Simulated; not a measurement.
Ba$_{2}$ZnN$_{2}$:
```
Ba2ZnN2
1.0
   -2.06216     2.06216     6.39737
    2.06216    -2.06216     6.39737
    2.06216     2.06216    -6.39737
Ba Zn N
2 1 2
Cartesian
  0.00000   0.00000   8.38662
  0.00000   0.00000   4.40811
  0.00000   0.00000   0.00000
  0.00000   0.00000  10.97871
  0.00000   0.00000   1.81602
```

Relaxed with PBEsol. Special points in fractions of this cell's reciprocal vectors: Γ (0.000, 0.000, 0.000); X (0.000, 0.000, 0.500); P (0.250, 0.250, 0.250); N (0.000, 0.500, 0.000); M (0.500, 0.500, -0.500); S (0.276, 0.724, -0.276); S0 (-0.276, 0.276, 0.276); R (-0.052, 0.052, 0.500); G (0.500, 0.500, -0.052).

Problem. List the band energies nearest the valence-band maximum at these points for DFT-PBEsol with PAW potentials.

Solution. In eV from the valence-band maximum; about four levels below and three above (degenerate sets whole), none deeper than 8.9 eV; points with the same levels are listed once.

```tsv
k	below	above
Γ	-1.03 -1.03 0.00 0.00	0.95 1.21 2.52
X	-1.50 -1.09 -0.25 0.00	0.42 2.13 2.58
P	-1.33 -1.33 -0.09 -0.09	0.96 0.96 3.71
N	-1.85 -1.81 -1.61 -1.12	1.68 3.02 4.08
M	-0.66 -0.66 -0.24 -0.24	0.97 2.61 2.61
S	-1.79 -1.77 -1.51 -1.12	1.40 3.33 4.03
R	-1.54 -1.08 -0.26 -0.12	0.44 2.17 2.67
```

Space group I4/mmm. The first step of the workflow began from a Materials Project structure, measured or hypothetical; the Crystallography Open Database files this formula in space group No. 139, but the cells were not matched. Whether it is the stable phase at ambient conditions was not checked. The cell was relaxed with PBEsol under the symmetry of its start; its stability against distortions is not shown here. Spin–orbit coupling is left out wherever it is not named.

Potentials: the later of the program's two PAW sets.
